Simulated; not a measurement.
**Is this NdS₅ stable against decomposition?**

These are results of an electronic-structure code, DFT PBE, scalar-relativistic, plane waves, PAW, and for the lanthanide a 4f-in-core norm-conserving potential, not measurements. Settings: cutoff 660 eV, Γ-centred meshes spaced at most about 0.3 Å⁻¹, and about 0.25 Å⁻¹ or finer for metals (2π included), Gaussian smearing. No spin polarisation.

The zero of energy is the elements' standard structures at the same level; no fitted shifts are applied.

All energies are static (0 K, no zero-point motion). In NdS5 F-43m an odd number of valence electrons (the lanthanide is held trivalent, its 4f shell in the core) allows no gap without spin; another valence of the lanthanide, a larger cell or a magnetic state could open one. The reference form of S is held partly by dispersion forces, which this level lacks.

The competitors are the elements and 5 reference phases of this chemical system (from databases or known types: Nd10S19, Nd2S3, Nd3S4, NdS, NdS2), relaxed at the same level; other known phases may be missing.

The candidate was reached from: TbCu5 type (F-43m).

```cif
data_structure
_symmetry_space_group_name_H-M 'P 1'
_symmetry_Int_Tables_number 1
_cell_length_a 5.3768
_cell_length_b 5.3768
_cell_length_c 5.3768
_cell_angle_alpha 60.000
_cell_angle_beta 60.000
_cell_angle_gamma 60.000
_cell_volume 109.91
loop_
_atom_site_label
_atom_site_type_symbol
_atom_site_fract_x
_atom_site_fract_y
_atom_site_fract_z
_atom_site_occupancy
Nd1 Nd 0.00000 0.00000 0.00000 1
S1 S 0.25000 0.25000 0.25000 1
S2 S 0.62373 0.62373 0.12882 1
S3 S 0.62373 0.12882 0.62373 1
S4 S 0.12882 0.62373 0.62373 1
S5 S 0.62373 0.62373 0.62373 1
```

Question: Where does it stand against these competitors?

Answer: Not stable. Its formation energy is 0.000 eV/atom. The lowest competing mixture at this composition is this:

```csv
phase,space group,source,share of atoms,ΔE_f (eV/atom)
S,-,element,0.5167,-0.0011
Nd10S19,P4_2/n (No. 86),Materials Project,0.4833,-1.805
```

The lowest database cell of S (-0.0011) lies slightly below the reference, hence the non-zero entry.

The mixture lies at -0.873 eV/atom, and the candidate lies 0.87 eV/atom above it. The candidate matches no cell in the subsets of the Crystallography Open Database and the Materials Project at hand. The margin is far too high for a likely synthesis.

The lanthanide is trivalent by construction, without f bands, f moments or other valences. The reference runs of the other elements, and any phases without the lanthanide, used 420 eV, which shifts energies against them by under 10 meV/atom. The lanthanide's reference is the lowest of its hcp, dhcp and fcc cells.
